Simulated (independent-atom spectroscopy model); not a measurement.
# X-ray reflectivity of BN / SrTiO₃

Simulated: specular X-ray reflectivity by Parratt recursion with Névot-Croce roughness and Henke factors; no beam divergence or background; θ is the grazing angle of incidence, not 2θ. Photon energy 6930.3 eV; layers from the top.

| layer | density (g/cm³) | thickness (nm) | roughness of its top (nm) |
| --- | --- | --- | --- |
| BN | 1.91 | 4.94 | 0.78 |
| SrTiO₃ | 5.12 | substrate | 0.68 |

| θ (°) | log₁₀ R |
| --- | --- |
| 0.1 | -0.01 |
| 0.15 | -0.01 |
| 0.2 | -0.02 |
| 0.25 | -0.03 |
| 0.3 | -0.06 |
| 0.35 | -0.17 |
| 0.4 | -0.99 |
| 0.45 | -1.62 |
| 0.5 | -2.15 |
| 0.55 | -2.59 |
| 0.6 | -2.89 |
| 0.65 | -2.99 |
| 0.7 | -2.99 |
| 0.75 | -2.98 |
| 0.8 | -2.99 |
| 0.85 | -3.02 |
| 0.9 | -3.07 |
| 0.95 | -3.14 |
| 1 | -3.23 |
| 1.05 | -3.34 |
| 1.1 | -3.46 |
| 1.15 | -3.59 |
| 1.2 | -3.75 |
| 1.25 | -3.92 |
| 1.3 | -4.11 |
| 1.35 | -4.33 |
| 1.4 | -4.57 |
| 1.45 | -4.83 |
| 1.5 | -5.10 |
| 1.55 | -5.34 |
| 1.6 | -5.47 |
| 1.65 | -5.48 |
| 1.7 | -5.43 |
| 1.75 | -5.38 |
| 1.8 | -5.36 |
| 1.85 | -5.36 |
| 1.9 | -5.38 |
| 1.95 | -5.43 |
| 2 | -5.49 |
| 2.05 | -5.58 |
| 2.1 | -5.68 |
| 2.15 | -5.80 |
| 2.2 | -5.93 |
| 2.25 | -6.08 |
| 2.3 | -6.25 |
| 2.35 | -6.43 |
| 2.4 | -6.62 |
| 2.45 | -6.83 |
| 2.5 | -7.03 |
| 2.55 | -7.21 |

The reflectivity stays below one half from 0.4° on. Away from its ends the grid shows 1 minimum deeper than 0.02 in log₁₀ R, and log₁₀ R is -7.2 at 2.55°.
